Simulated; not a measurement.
The relaxed structure here is a generated cell of Te2Mo: the first start was made by placing the elements on the sites of a structure type, and the end was not matched to a known phase here, so it may be hypothetical. Known forms of Te2Mo include space group No. 194.

One stationary structure of Te2Mo. Space group Pnma (No. 62). All values below come from PBE (plane waves to 420 eV, PAW, scalar-relativistic).

```xyz
12
Lattice="7.7371 0.0000 0.0000 0.0000 3.6913 0.0000 0.0000 0.0000 9.8304" Properties=species:S:1:pos:R:3 pbc="T T T"
Mo     1.9415     0.9228     0.8396
Mo     5.8101     0.9228     4.0756
Mo     5.7956     2.7685     8.9908
Mo     1.9270     2.7685     5.7549
Te     0.9712     0.9228     3.8828
Te     4.8397     0.9228     1.0324
Te     6.7659     2.7685     5.9477
Te     2.8974     2.7685     8.7980
Te     0.0623     0.9228     8.5089
Te     3.9308     0.9228     6.2367
Te     7.6748     2.7685     1.3215
Te     3.8063     2.7685     3.5937
```

For Te2Mo, the volume per atom is 23.40 Å³, the band gap is zero (metallic) and the density of states at the Fermi level comes out as about 0.53 states/eV/atom (0.05 eV Fermi–Dirac broadening, 5×10×4 k-mesh). The shortest distances is Mo–Te 2.77 Å; Te–Te 3.23 Å. The k-mesh is 5×10×4.

Band energies at high-symmetry points (eV from the Fermi level; labels of this space group; no spin-orbit coupling), from −5 eV up to 2.1 eV:

```
point                                                                                                                                                                                             energies
-----  ---------------------------------------------------------------------------------------------------------------------------------------------------------------------------------------------------
Γ          -4.99 -3.65 -3.54 -3.39 -3.33 -2.97 -2.84 -2.74 -2.52 -2.45 -2.06 -2.05 -2.01 -1.75 -1.41 -1.39 -1.19 -0.94 -0.89 -0.75 -0.46 -0.16 0.08 0.10 0.46 0.55 0.81 0.94 1.00 1.50 1.60 1.89 1.94 2.03
X      -4.91 -4.91 -3.94 -3.94 -3.28 -3.28 -3.25 -3.25 -2.96 -2.96 -2.26 -2.26 -1.78 -1.78 -1.76 -1.76 -1.17 -1.17 -0.82 -0.82 -0.60 -0.60 -0.18 -0.18 -0.01 -0.01 0.91 0.91 1.19 1.19 1.65 1.65 1.95 1.95
S                      -4.03 -4.03 -4.03 -4.03 -3.39 -3.39 -3.39 -3.39 -2.04 -2.04 -2.04 -2.04 -1.78 -1.78 -1.78 -1.78 -0.35 -0.35 -0.35 -0.35 0.41 0.41 0.41 0.41 0.73 0.73 0.73 0.73 1.86 1.86 1.86 1.86
Y                      -4.89 -4.89 -3.86 -3.86 -3.76 -3.76 -3.30 -3.30 -3.21 -3.21 -3.16 -3.16 -2.63 -2.63 -2.00 -2.00 -1.73 -1.73 -0.78 -0.78 0.10 0.10 0.40 0.40 0.72 0.72 0.94 0.94 1.07 1.07 1.82 1.82
Z          -4.15 -4.15 -3.94 -3.94 -3.13 -3.13 -3.06 -3.06 -2.80 -2.80 -2.30 -2.30 -2.18 -2.18 -1.58 -1.58 -1.22 -1.22 -0.94 -0.94 -0.90 -0.90 0.09 0.09 0.27 0.27 0.29 0.29 1.38 1.38 1.43 1.43 1.66 1.66
U                  -4.38 -4.38 -4.30 -4.30 -3.14 -3.14 -3.09 -3.09 -2.68 -2.68 -2.50 -2.50 -1.77 -1.77 -1.55 -1.55 -1.38 -1.38 -0.96 -0.96 -0.71 -0.71 -0.58 -0.58 0.05 0.05 1.17 1.17 1.20 1.20 1.31 1.31
R                      -4.10 -4.10 -4.10 -4.10 -3.02 -3.02 -3.02 -3.02 -2.40 -2.40 -2.40 -2.40 -1.60 -1.60 -1.60 -1.60 -0.34 -0.34 -0.34 -0.34 0.67 0.67 0.67 0.67 0.77 0.77 0.77 0.77 1.59 1.59 1.59 1.59
T                        -4.12 -4.12 -3.95 -3.95 -3.64 -3.64 -3.13 -3.13 -2.69 -2.69 -2.55 -2.55 -1.90 -1.90 -1.68 -1.68 -0.73 -0.73 0.35 0.35 0.58 0.58 0.70 0.70 1.03 1.03 1.45 1.45 1.48 1.48 1.97 1.97
```

No spin polarisation in the result.

The run could not lose the symmetry of its start: the end is stationary, and may be a saddle point rather than a minimum.
